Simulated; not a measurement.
Method: DFT PBE, scalar-relativistic, plane waves, PAW. Settings: cutoff 420 eV, Γ-centred meshes spaced at most about 0.3 Å⁻¹, and about 0.25 Å⁻¹ or finer for metals (2π included), Gaussian smearing. No spin polarisation.

Temperature and zero-point effects are left out.

Question: Which of these relaxed structures of MgSe5 is the lowest in energy?
A. Space group P6/mmm (No. 191), hexagonal, a = 5.551 Å, c = 5.291 Å. Around Mg lie 6 Se at 3.20 Å and 12 Se at 3.83 Å; around Se on a site of symmetry mmm lie 4 Se at 2.78 Å and 4 Se at 3.09 Å; around Se on a site of symmetry -6m2 lie 9 Se at 3.09–3.20 Å and 3 Mg at 3.20 Å.
B. Space group R32 (No. 155), trigonal, a = 7.081 Å, c = 10.598 Å. Around Mg lie 6 Se at 2.74 Å and 2 Se at 3.34 Å; around Se on a site of symmetry 3 lie 3 Se at 2.62 Å and 1 Mg at 3.34 Å; Se on a site of symmetry 2 is surrounded by 2 Se at 2.62 Å and 2 Mg at 2.74 Å.
C. Space group F-43m (No. 216), cubic, a = 8.095 Å. Mg is surrounded by 16 Se at 3.36–3.51 Å; Se on a site of symmetry -43m is surrounded by 12 Se at 3.35 Å and 4 Mg at 3.51 Å; Se on a site of symmetry 3m is surrounded by 6 Se at 2.85–2.88 Å, 3 Se at 3.35 Å and 3 Mg at 3.36 Å.

Answer: B. The next of these, A, lies 0.49 eV/atom higher. Counting Se atoms around Mg (those within 1.25 times the shortest such distance or 1.15 times the sum of covalent radii; a plus sign parts nearer from farther groups; the shortest distance is added where it exceeds 1.18 times the sum of covalent radii): B has Mg 6+2; A has Mg 6+12 from 3.2 Å; C has Mg 16 from 3.4 Å. B holds Se–Se nets (shortest 2.62 Å) (bonds between like non-metal atoms; other contacts aren't counted). All come from invented guesses.

Cells relaxed within their symmetry can be saddle points. Some types were kept out of the candidates beforehand, so the set may lack a known form.
